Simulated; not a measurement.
The cell whose phonons are given is a generated cell of Li: the first start was made by placing the elements on the sites of a structure type, and the end was not matched to a known phase here, so it may be hypothetical. Known forms of Li include space group No. 229.

Phonons of a relaxed structure of Li by density-functional perturbation theory (low response-accuracy setting, no LO–TO term) at Γ and zone-boundary points with q components 0 or ½ of the primitive reciprocal vectors. Calculation: r2SCAN (plane waves to 500 eV, PAW, scalar-relativistic). Γ-centred k-mesh 18×18×18, Fermi–Dirac smearing 0.05 eV. The values are rounded to 5 cm⁻¹; in metals and narrow-gap cells they move by 10 % and more with mesh and smearing.

```yaml
crystal:
  lattice:
    - [0.00000, 2.73011, 5.14310]
    - [1.49394, 0.00000, 5.14310]
    - [1.49394, 2.73011, 0.00000]
  atoms:
    - { symbol: Li, position: [0.25000, 0.25000, 0.25000] }
    - { symbol: Li, position: [0.00000, 0.00000, 0.00000] }
```

Space group Fddd (No. 70), AFLOW prototype A_oF8_70_a.

| q | wavenumbers (cm⁻¹; i marks imaginary) |
|---|---|
| Γ | 25i, 0 (×3), 140, 320 |
| L (½, 0, 0) | 120, 180, 215, 290, 320, 345 |
| Z (½, ½, 0) | 60i (×2), 115 (×2), 235 (×2) |
| Y (½, 0, ½) | 120 (×2), 255 (×2), 310 (×2) |

It is dynamically unstable: imaginary modes at Γ (25i cm⁻¹), Z (½, ½, 0) (60i cm⁻¹).

Following the mode at Z (½, ½, 0) (one member of a degenerate set): The pattern moves Li by 1.00 (largest amplitude of each element, relative to the largest of all) and lowers the symmetry to C222₁ (No. 20) in a cell of 4 atoms. On relaxation it ends in P6₃/mmc (No. 194), AFLOW prototype A_hP4_194_ac (A3', as in La), which lies below the parent in energy; volume -0.1 %.

Li is taken in the hexagonal space group P6₃/mmc (No. 194), Pearson symbol hP4. Cell: a = 3.1015 Å, b = 3.1015 Å, c = 10.0647 Å, α = 90.00°, β = 90.00°, γ = 120.00°. Li1 on 2d has 12 Li at 3.088–3.102 Å (anticuboctahedral). Li2 on 2a is coordinated by 12 Li at 3.088–3.102 Å (cuboctahedral). (Neighbours: up to the widest gap in distance over summed covalent radii, below 1.35, at either atom.)

Following the mode at Γ: The pattern moves Li by 1.00 (largest amplitude of each element, relative to the largest of all) and lowers the symmetry to C2/c (No. 15) in a cell of 2 atoms. On relaxation it does not go back: it reaches Fm-3m (No. 225), fcc (Cu type), 0.01 eV/atom below the parent; volume -0.3 %.

Space group Fm-3m (No. 225); a = 4.374 Å, b = 4.374 Å, c = 4.374 Å, α = 90.00°, β = 90.00°, γ = 90.00°

```json
[
 {"atom": "Li", "site": "4a", "symmetry": "m-3m", "x": "0.0000", "y": "0.0000", "z": "0.0000"}
]
```
(The calculation used a cell of 1 atom; values per cell refer to that cell.)

No spin polarisation in the result.
